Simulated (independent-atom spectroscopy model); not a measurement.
DyTiGe: microprobe k-ratios

Material: DyTiGe, density 7.593 g/cm³ (from a cell in the Crystallography Open Database). k-ratios are calculated against notional pure-element standards by Monte Carlo with 8000 tracks; absorption is included, secondary fluorescence is not, and H to Be give no line.

Beam 20 keV at normal incidence, take-off angle 52.5°.

| line | mass share (%) | k-ratio | k / mass fraction | escaping fraction | mean depth (nm) |
| --- | --- | --- | --- | --- | --- |
| Dy Lα | 57.4 | 0.529 | 0.92 | 0.94 | 300 |
| Ti Kα | 16.9 | 0.175 | 1.03 | 0.88 | 340 |
| Ge Lα | 25.7 | 0.218 | 0.85 | 0.53 | 390 |

Run: 0.90 s of CPU time on 1 thread of Intel(R) Xeon(R) Processor @ 2.60GHz (shared host), peak memory 0.87 GiB. The time includes the standards where they had not yet been cached.
